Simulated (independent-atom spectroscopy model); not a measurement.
Model calculation of the specular X-ray reflectivity by Parratt recursion with Névot-Croce roughness and Henke factors; no beam divergence or background; θ is the grazing angle of incidence, not 2θ. Photon energy 10000 eV (λ = 1.2398 Å).

Question: A film of NbN lies on GaAs (density 5.32 g/cm³, roughness 0.37 nm). What thickness, density and surface roughness give this curve?

(θ (°), log₁₀ R): (0.070, -0.01), (0.090, -0.01), (0.110, -0.01), (0.130, -0.01), (0.150, -0.02), (0.170, -0.02), (0.190, -0.02), (0.210, -0.03), (0.230, -0.03), (0.250, -0.04), (0.270, -0.05), (0.290, -0.07), (0.310, -0.13), (0.330, -0.50), (0.350, -0.98), (0.370, -0.83), (0.390, -1.44), (0.410, -1.11), (0.430, -1.70), (0.450, -1.47), (0.470, -1.56), (0.490, -2.13), (0.510, -1.69), (0.530, -1.92), (0.550, -2.39), (0.570, -1.94), (0.590, -2.15), (0.610, -2.69), (0.630, -2.20), (0.650, -2.30), (0.670, -2.95), (0.690, -2.49), (0.710, -2.43), (0.730, -3.01), (0.750, -2.87), (0.770, -2.58), (0.790, -2.94), (0.810, -3.33), (0.830, -2.81), (0.850, -2.91), (0.870, -3.61), (0.890, -3.15), (0.910, -2.97), (0.930, -3.45), (0.950, -3.66), (0.970, -3.15), (0.990, -3.31), (1.010, -4.07), (1.030, -3.49), (1.050, -3.32)

Answer: The curve was made with thickness 48.1 nm, density 8.35 g/cm³ and roughness 0.54 nm. In a fit the fringe spacing fixes the thickness, the fringe contrast, and the critical angle where the film's is the higher one, the density, and the decay at high angle the roughness. Three successive clear minima on this grid, from 0.87° to 1.01°, give λ/(2Δsin θ) ≈ 51 nm without a refraction correction.
